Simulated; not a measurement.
NbSi2 in space group P6_422 (No. 181; Si on 6i, Nb on 3c) at seven volumes, DFT-PBE with PAW potentials, shape and atoms relaxed at each. One row is withheld.

```
V (Å³/atom)  P (GPa)
-----------  -------
13.413         20.06
13.855         12.27
14.297          5.64
14.739          0.00
15.181         -4.81
15.624             ?
16.066        -12.36
```

Question: Fit the shown pressures and predict the withheld one.

Answer: P = (3/2)B₀(x^(7/2) − x^(5/2))[1 + (3/4)(B′ − 4)(x − 1)] with x = (V₀/V)^(2/3). Least squares on the six rows gives V₀ = 14.739 Å³/atom, B₀ = 173 GPa, B′ = 4.37. At V = 15.624, x = 0.9619 and P = -8.88 GPa. The run itself gave -8.90 GPa.

The workflow started from an entry of the Crystallography Open Database (COD), which files this formula under 2 space groups. Its standing as an ambient phase is unchecked. The cell was relaxed with PBE under the symmetry of its start; whether a distortion lowers the energy is not shown. No spin polarisation was allowed.

Potentials: the later of the program's two PAW sets.
